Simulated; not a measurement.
Input:

Input:
```yaml
crystal:
  lattice:
    - [2.82843, 0.0, 0.0]
    - [0.0, 2.82843, 0.0]
    - [0.0, 0.0, 4.0]
  atoms:
    - { symbol: C, position: [0.0, 0.0, 0.0] }
    - { symbol: C, position: [0.0, 0.5, 0.75] }
    - { symbol: Si, position: [0.5, 0.5, 0.5] }
    - { symbol: C, position: [0.5, 0.0, 0.25] }
kpoints:
  mp_grid: { grid: [8, 8, 6] }
basis: { xc_grid: 2 }
hamiltonian:
  xc: pbesol
  pseudopotentials: { paw: { folder: ./paw }, kind: paw }
scf:
  occupations: { method: gaussian, width: 0.05 }
relax:
  f_tol: 0.02
  max_steps: 150
  cell: {}
output: { eigenvalues: true }
```

Output (shortened):

```
Pseudopotential: C, paw, valence charge 4
Pseudopotential: Si, paw, valence charge 4
Functional definition: PBEsol
Crystal: 4 atoms, lattice volume = 32.000 Å³
Basis set: ecut = 420 eV, 633 PW (Γ), exchange–correlation on 40×40×54 points (8 copies of the dense FFT grid, shifted against one another)
Bands: 12, of which v1, the nominal top of the filled ones, is band 8 counted from 1 (7 counted from 0)
Symmetry: 8 space group operations
Space group: P-4m2 (ITA 115), of the structure as read, at distance tolerance 3.2e-5 Å
k-points: 60 of 384 (time reversal used)
SCF 1 converged in 7 iterations: F = -1358.853740 eV  dr2 = 5.54e-9
relax step   1: F+E_penalty+E_count = -1358.85374049 eV  Δ(F+E_penalty+E_count) = +0.000e0 eV  max|allowed force component| = 6.385e0 eV/Å  Δτ_max = 0.0000 Å  P = +13.240 GPa  Ω = 32.000 Å³  (7 SCF iters, dr2 threshold 1.00e-7 eV, accepted)
Crystal: 4 atoms, lattice volume = 31.390 Å³
Basis set: ecut = 420 eV, 617 PW (Γ), exchange–correlation on 40×40×54 points (8 copies of the dense FFT grid, shifted against one another)
the search or the solves at the SCF's close seem to have found levels that the self-consistency loop had missed (the run counts 3) …
SCF 2 converged in 6 iterations: F = -1359.496610 eV  dr2 = 5.37e-10
relax step   2: F+E_penalty+E_count = -1359.49661021 eV  Δ(F+E_penalty+E_count) = -6.429e-1 eV  max|allowed force component| = 1.628e0 eV/Å  Δτ_max = 0.1032 Å  P = +8.910 GPa  Ω = 31.390 Å³  energy of the carried Pulay correction = +1.125e-3 eV  (6 SCF iters, …
Crystal: 4 atoms, lattice volume = 31.628 Å³
Basis set: ecut = 420 eV, 625 PW (Γ), exchange–correlation on 40×40×54 points (8 copies of the dense FFT grid, shifted against one another)
SCF 3 converged in 6 iterations: F = -1359.767131 eV  dr2 = 8.62e-8
relax step   3: F+E_penalty+E_count = -1359.76713134 eV  Δ(F+E_penalty+E_count) = -2.705e-1 eV  max|allowed force component| = 8.011e-1 eV/Å  Δτ_max = 0.0276 Å  P = +3.778 GPa  Ω = 31.628 Å³  energy of the carried Pulay correction = +6.832e-4 eV  (6 SCF …
Crystal: 4 atoms, lattice volume = 31.987 Å³
Basis set: ecut = 420 eV, 649 PW (Γ), exchange–correlation on 40×40×54 points (8 copies of the dense FFT grid, shifted against one another)
SCF 4 converged in 6 iterations: F = -1359.864134 eV  dr2 = 1.10e-7
relax step   4: F+E_penalty+E_count = -1359.86413414 eV  Δ(F+E_penalty+E_count) = -9.700e-2 eV  max|allowed force component| = 9.018e-3 eV/Å  Δτ_max = 0.0259 Å  P = -2.271 GPa  Ω = 31.987 Å³  energy of the carried Pulay correction = +2.467e-5 eV  (6 SCF …
Crystal: 4 atoms, lattice volume = 31.809 Å³
SCF 5 converged in 5 iterations: F = -1359.866162 eV  dr2 = 6.34e-8
relax step   5: F+E_penalty+E_count = -1359.86616230 eV  Δ(F+E_penalty+E_count) = -2.028e-3 eV  max|allowed force component| = 3.010e-2 eV/Å  Δτ_max = 0.0002 Å  P = -0.579 GPa  Ω = 31.809 Å³  energy of the carried Pulay correction = +3.497e-4 eV  (5 SCF …
Crystal: 4 atoms, lattice volume = 31.738 Å³
SCF 6 converged in 4 iterations: F = -1359.866448 eV  dr2 = 2.81e-7
relax step   6: F+E_penalty+E_count = -1359.86644845 eV  Δ(F+E_penalty+E_count) = -2.862e-4 eV  max|allowed force component| = 6.335e-3 eV/Å  Δτ_max = 0.0012 Å  P = +0.014 GPa  Ω = 31.738 Å³  energy of the carried Pulay correction = +4.804e-4 eV  (4 SCF …
Crystal: 4 atoms, lattice volume = 31.738 Å³
Basis set: ecut = 420 eV, 649 PW (Γ), exchange–correlation on 40×40×60 points (8 copies of the dense FFT grid, shifted against one another)
SCF 7 converged in 5 iterations: F = -1359.866364 eV  dr2 = 3.77e-11
relax step   7: F+E_penalty+E_count = -1359.86636384 eV  Δ(F+E_penalty+E_count) = +8.462e-5 eV  max|allowed force component| = 6.071e-3 eV/Å  Δτ_max = 0.0000 Å  P = +0.027 GPa  Ω = 31.738 Å³  stress off target by 1.10e-1 GPa  SCF on the basis re-selected at …
Crystal: 4 atoms, lattice volume = 31.741 Å³
SCF 8 converged in 3 iterations: F = -1359.866361 eV  dr2 = 5.78e-9
relax step   8: F+E_penalty+E_count = -1359.86636111 eV  Δ(F+E_penalty+E_count) = +2.728e-6 eV  max|allowed force component| = 3.895e-4 eV/Å  Δτ_max = 0.0001 Å  P = +0.002 GPa  Ω = 31.741 Å³  energy of the carried Pulay correction = -5.384e-6 eV  (3 SCF …
Crystal: 4 atoms, lattice volume = 31.741 Å³
SCF 9 converged in 4 iterations: F = -1359.866370 eV  dr2 = 1.68e-11
relax step   9: F+E_penalty+E_count = -1359.86636955 eV  Δ(F+E_penalty+E_count) = -8.444e-6 eV  max|allowed force component| = 4.049e-4 eV/Å  Δτ_max = 0.0000 Å  P = +0.002 GPa  Ω = 31.741 Å³  stress off target by 3.20e-3 GPa  SCF on the basis re-selected at …
SCF converged after 4 iterations
Stability not checked: this state was not tested for a lower state beside it, because too few of the mixer's solves of this state at the end of the SCF gave a …
Free energy (F): -1359.866370 eV
Harris-Foulkes:  -1359.866370 eV  (|F-HF|=1.18e-11)
Internal energy: -1359.866370 eV  (E = F + TS)
E sigma→0 (E₀):  -1359.866370 eV
Fermi energy:    12.396823 eV
--- Per-component energies (eV) ---
  E_band       = 61.026350
  E_kinetic    = 308.024877
  E_local      = -227.192219  (includes V_loc(G=0)·N_el)
  E_nonlocal   = 92.365404
  E_hartree    = 68.477068
  E_xc         = -198.703083
  E_vxc        = -224.677087  (∫ρ·V_xc dr)
  E_paw        = -785.635243  (= ΣΔE_a)
  E_vpaw       = -24.448864  (= ΣTr[D̂ρ^β])
  E_aug_tail   = 0.000078  (compensation charges beyond the density's cutoff)
  E_ewald      = -617.298114
  E_core_change = 0.094862  (= ΣΔE_core)
  E_smearing   =  0.000000  (= −TS)
  E_closure    =  0.000000  (closes the sum)
  Σ components = -1359.866370   (vs F -1359.866370, Δ=0.00e0)
--- Forces (eV/Å), atoms counted from 1 ---
  atom   1  C      0.00000000     0.00000000     0.00000000
  atom   2  C      0.00000000     0.00000000     0.00040491
  atom   3  Si     0.00000000     0.00000000     0.00000000
  atom   4  C      0.00000000     0.00000000    -0.00040491
  max |Σ_I F_I| component: 2.50e-16 eV/Å
--- Stress (GPa, compression-positive) ---
        0.003197       0.000000       0.000000
        0.000000       0.003197       0.000000
        0.000000       0.000000      -0.000097
  P = ⅓ Tr σ = 0.0021 GPa (0.021 kbar)
--- Band table (eV; the first three rows and the last of 60) ---
  k-point 0: bands = ["-7.1720", "-0.4740", "0.7428", "6.1220", "6.1220", "11.0274", "11.7563", "11.7563", "13.3959", "14.5491", "16.7355", "17.2910"]
  k-point 1: bands = ["-6.9977", "-1.9126", "2.4114", "6.2141", "6.2141", "10.4441", "11.3590", "11.3590", "13.4622", "14.8962", "16.5160", "17.8744"]
  k-point 2: bands = ["-6.5273", "-3.4472", "4.6250", "6.4241", "6.4241", "8.9990", "10.6569", "10.6569", "13.8258", "15.1174", "16.6596", "19.0648"]
  k-point 59: bands = ["-0.7235", "0.0822", "0.0822", "4.1630", "4.5870", "4.8652", "4.8652", "5.2309", "16.8781", "16.8781", "17.5649", "20.6077"]
--- Relaxed structure (7 steps of the walk, 7 accepted, 2 SCFs on fresh bases) ---
  F+E_penalty+E_count = -1359.86636955 eV   max|allowed force component| = 4.049e-4 eV/Å   (the final SCF, on the basis selected at the relaxed cell)
  cell:  # Å, volume = 31.7407 Å³
    - [2.783376376090059, 0.0, 0.0]
    - [0.0, 2.783376376090059, 0.0]
    - [0.0, 0.0, 4.097062803357552]
  atoms:
    - { symbol: C, position: [0.0, 0.0, -8.6736173798840345e-19] }
    - { symbol: C, position: [0.0, 0.49999999999999994, 0.7893834224664682] }
    - { symbol: Si, position: [0.49999999999999994, 0.49999999999999994, 0.49999999999999994] }
    - { symbol: C, position: [0.49999999999999994, 0.0, 0.2106165775335319] }
```

Cost: around 50 core-seconds (rough) on shared cores.

The start of the workflow was typed in or built on a structure type; neither database checked (COD, Materials Project) lists it. Whether it is the stable phase at ambient conditions was not checked. The PBEsol relaxation kept the symmetry of its start; its stability against distortions is not shown here. Its formation energy is positive at this level, so the cell may be metastable or incomplete.

Potentials: the earlier of the program's two PAW sets. The files were generated under PBE; for other functionals the program regenerates the frozen cores, and for LDA and PBEsol the local potential too.

The program is a plane-wave DFT code.
